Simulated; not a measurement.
Problem. Monolayer Yb (P6/mmm in the vacuum cell, 1 atoms; Yb with 6 neighbours) is relaxed with DFT-PBE with PAW potentials. What in-plane lattice constant results?

Solution. a = 3.781 Å.

Electronic character: metallic. Work function: 2.76 eV. Gap with spin–orbit coupling: none.

The layer was typed in or built on a layer type; whether it exists free-standing was not checked. It is flat by the symmetry kept. The PBE relaxation kept the symmetry of its start; whether a distortion lowers the energy is not shown. The workflow began spin-polarised and lost its moments. That fits divalent Yb, whose 4f shell is full. The 4f shell is in the valence. No Hubbard U is applied. Scalar-relativistic: spin–orbit coupling is off unless named, which matters more the heavier the elements.

Potentials: the later of the program's two PAW sets.
